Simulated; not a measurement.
Polymorphs of KF, each relaxed with plane-wave PAW PBEsol:

A: CsCl type (Pm-3m)
a = 3.176 Å, b = 3.176 Å, c = 3.176 Å, α = 90.00°, β = 90.00°, γ = 90.00°

| atom | site | symmetry | x | y | z |
|---|---|---|---|---|---|
| K | 1a | m-3m | 0.0000 | 0.0000 | 0.0000 |
| F | 1b | m-3m | 0.5000 | 0.5000 | 0.5000 |

B: rock salt (Fm-3m)
a = 5.3065 Å, b = 5.3065 Å, c = 5.3065 Å, α = 90.00°, β = 90.00°, γ = 90.00°

```
atom  site  symmetry       x       y       z
----  ----  --------  ------  ------  ------
K       4a      m-3m  0.0000  0.0000  0.0000
F       4b      m-3m  0.5000  0.5000  0.5000
```

Q: Order them by energy per atom at 0 K (lowest first) at the level PBEsol.

A: B (+0 meV/atom), A (+82 meV/atom)

Q: Give each one's gap.

A: A 6.65 eV; B 6.15 eV.

Not the usual ambient phase: A. All cells were relaxed under the symmetry of their starts (and spin orders); stability against distortions was not tested throughout.

Energies hold the estimated change up to a 700 eV cutoff; steps of a few meV lie near the error of the meshes.

Potentials: the later of the program's two PAW sets.
